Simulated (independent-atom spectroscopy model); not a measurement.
Simulated characterisation of CeO₂

Density 7.22 g/cm³ (nominal value); formula mass 172 g/mol; mass fractions Ce 81.4 %, O 18.6 %.

**X-ray fluorescence.** Calculated with the Sherman equation for a thick sample under monochromatic light: primary fluorescence only, ideal detector. Only a fixed set of main lines is modelled (Kα, Kβ; from Sc Lℓ, Lη, Lα, Lβ1-4,6,15, Lγ1-3; from Gd Mα and Mβ, which are rough), and Siegbahn partners within 80 eV are merged at their weighted mean. Lines under 1 keV or 0.3 % are left out.

Conditions: 15 keV photons, incidence 60°, take-off 40° from the surface.

```
energy (keV)  assignment  relative intensity  depth (μm)
       4.289       Ce Lℓ                 3.0         2.3
       4.730       Ce Lη                 1.5         2.9
       4.838    Ce Lα1,2               100.0         3.0
       5.263      Ce Lβ1                69.5         3.6
       5.276      Ce Lβ4                13.2         3.6
       5.363      Ce Lβ3                20.8         3.8
       5.434      Ce Lβ6                 1.1         3.9
       5.613   Ce Lβ2,15                22.2         4.1
       6.054      Ce Lγ1                 6.5         2.0
       6.335    Ce Lγ2,3                 3.7         1.7
```

The depth is the 1/e sampling depth of each line in this geometry.

**Photoelectron survey.** Simulated without chemical shifts from Dirac-Slater cross sections, dipole angular factors and TPP-2M paths; analyser transmission is flat. The TPP-2M gap parameter is 3.2 eV. At this photon energy non-dipole terms are ignored and TPP-2M is extrapolated. Listed are full shells bound by more than 14 eV, with kinetic energy above 150 eV and area above 1 % of the strongest (a doublet is listed only if both partners pass the cuts on binding and kinetic energy, and then whole if its stronger partner passes 1 %); Auger lines and the 2s levels of N, O and F are left out, and shallow levels are bands in real solids.

Conditions: photon energy 5414.7 eV, 45° between source and analyser.

```
binding energy (eV)  assignment  relative intensity
               17.0    Ce 5p3/2                 3.9
               19.8    Ce 5p1/2                 2.2
               37.8       Ce 5s                 2.5
              109.0       Ce 4d                23.3
              206.5    Ce 4p3/2                24.7
              223.2    Ce 4p1/2                13.9
              291.0       Ce 4s                13.2
              532.0        O 1s                14.4
              883.8    Ce 3d5/2                66.2
              902.4    Ce 3d3/2                47.2
             1187.0    Ce 3p3/2               100.0
             1274.0    Ce 3p1/2                54.9
             1436.0       Ce 3s                44.3
```

**Photon attenuation.** Computed as the mass-weighted sum of elemental attenuation coefficients from the Elam tables.

```tsv
hν (keV)	μ/ρ (cm²/g)	half-value layer (mm)	photo (%)	coherent (%)	incoherent (%)
8.63	250.9	0.00383	98.8	1.2	0.0
15	58.48	0.0164	97.0	2.9	0.1
17.48	38.83	0.0247	96.1	3.6	0.2
30	9.179	0.105	91.3	7.6	1.2
38.1	4.874	0.197	87.7	10.0	2.3
59.54	7.884	0.122	95.4	3.1	1.5
100	2.019	0.475	89.3	5.0	5.7
140.5	0.8571	1.12	80.8	6.5	12.7
661.7	0.07995	12.0	14.0	3.7	82.3
```

**X-ray optical constants.** Calculated from Henke scattering factors for independent atoms, n = 1 − δ + iβ; rough below about 100 eV and near edges. The attenuation length counts photoabsorption alone, and no critical angle is given where β exceeds 0.3 δ.

```
hν (eV)          δ          β  attenuation length (μm)  critical angle (°)
   51.8  1.143e-01  7.845e-02                   0.0243                   –
  676.8  1.352e-03  5.563e-04                    0.262                   –
 1486.7  5.036e-04  2.220e-04                    0.299                   –
   1870  3.404e-04  1.044e-04                    0.505                   –
 2984.3  1.372e-04  2.110e-05                     1.57               0.949
   3690  8.901e-05  1.001e-05                     2.67               0.764
 6930.3  2.513e-05  4.599e-06                     3.10               0.406
   8450  1.776e-05  2.295e-06                     5.09               0.341
 9251.7  1.495e-05  1.657e-06                     6.44               0.313
17479.3  4.214e-06  1.563e-07                     36.1               0.166
```

The total electron density is 1.87 per Å³.
